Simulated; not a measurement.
# AcN in the wurtzite structure

Level of theory: DFT, PBEsol, scalar-relativistic, no spin polarisation; plane waves to 600 eV with PAW datasets, Γ-centred 8×8×6 mesh, 0.05 eV Gaussian smearing; PAW files: the program's generated set soft_2.

```cif
data_structure
_symmetry_space_group_name_H-M 'P 1'
_symmetry_Int_Tables_number 1
_cell_length_a 4.2427
_cell_length_b 4.2427
_cell_length_c 6.2274
_cell_angle_alpha 90.000
_cell_angle_beta 90.000
_cell_angle_gamma 120.000
_cell_volume 97.08
loop_
_atom_site_label
_atom_site_type_symbol
_atom_site_fract_x
_atom_site_fract_y
_atom_site_fract_z
_atom_site_occupancy
Ac1 Ac 0.66667 0.33333 0.01578 1
Ac2 Ac 0.33333 0.66667 0.51578 1
N1 N 0.66667 0.33333 0.60942 1
N2 N 0.33333 0.66667 0.10942 1
```

The structure was built from a prototype; whether the compound forms in it isn't claimed.

The cell above was scaled in volume, and shape and atoms were relaxed at each volume within its symmetry. Energies are counted from the cell above.

The cell is relaxed to zero pressure at this level.

```
V (Å³/atom)  ΔE (meV/atom)  P (GPa)
      23.30            9.5      3.3
      23.78            2.2      1.6
      24.27            0.0     -0.1
      24.75            2.6     -1.6
      25.24            9.6     -3.0
```

Task: What do the points give for the equilibrium volume, the bulk modulus and its pressure derivative (third-order Birch–Murnaghan)?

Result: V0 = 24.24 Å³/atom, B0 = 79 GPa, B0′ = 2.9.

B0·V0 = 79.2 GPa × 24.24 Å³ = 11.98 eV/atom sets the scale: near the minimum ΔE ≈ ½ B0 V0 x², with x = V/V0 − 1, and a pressure of 0.8 GPa squeezes the volume by about 1 %. At the ends of the curve: x = −3.9 % predicts 9.1 meV/atom and the run gives 9.5; x = +4.1 % predicts 10.2 meV/atom and the run gives 9.6. Compression costs more and expansion less than the parabola says, since the crystal stiffens as it shrinks; B0′ measures that.

Scalar-relativistic only: spin–orbit splittings of the heavy atoms' levels are missing. The run is a metal.

Wall times with 4 atoms in the input, where recorded: PBEsol fixed-volume relaxation (4 runs), 22 to 24 s each; PBEsol single point, 41 s. They ran on 4 threads of Arm Neoverse V1. Launch command: `dft run input.yaml --threads 4 --pin off --max-ram 4096MiB --backend cpu --events-out ev --progress --plain --runs-dir out`. The times give a sense of scale, and aren't a controlled comparison. The hosts were shared, and the program was a development build.
